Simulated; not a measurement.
## Two-dimensional MoTe$_{2}$, first-principles data

MoTe$_{2}$:
```
CELL_PARAMETERS angstrom
      6.21080     0.00000     0.00000
     -3.10540     5.37871     0.00000
      0.00000     0.00000    34.00000
ATOMIC_POSITIONS crystal
  Te 0.00000 0.65169 0.44360
  Te 0.34831 0.34831 0.44360
  Te 0.65169 0.00000 0.44360
  Mo 0.71406 0.71406 0.49710
  Mo 0.00000 0.28594 0.49710
  Mo 0.28594 0.00000 0.49710
  Te 0.00000 0.00000 0.55640
  Te 0.33333 0.66667 0.54687
  Te 0.66667 0.33333 0.54687
```
Free-standing layer in the xy plane with vacuum along z and no interaction between images.

Method: PBE in a plane-wave PAW code. Lattice and atoms are relaxed at this level; other levels are named.

Structure:

```
Property                                    Result
-------------------------------------  -----------
In-plane lattice                       a = 6.211 Å
Distance between the outermost nuclei       3.83 Å
```

Electronic structure:

```
Quantity                                                                                     Result
-----------------------------------------  --------------------------------------------------------
Electronic character                                                                       metallic
Work function                              4.51 from the upper, 4.35 eV from the lower vacuum level
Step of the vacuum level across the layer                                                   0.16 eV
Gap with spin–orbit coupling                                                                   none
```

Space group P31m (trimerised 1T (√3×√3)-type). The layer was typed in or built on a layer type; whether it exists free-standing was not checked. The cell was relaxed with PBE under the symmetry of its start; its stability against distortions is not shown here. The run is not spin-polarised. Spin–orbit coupling is left out wherever it is not named.

Potentials: the later of the program's two PAW sets.
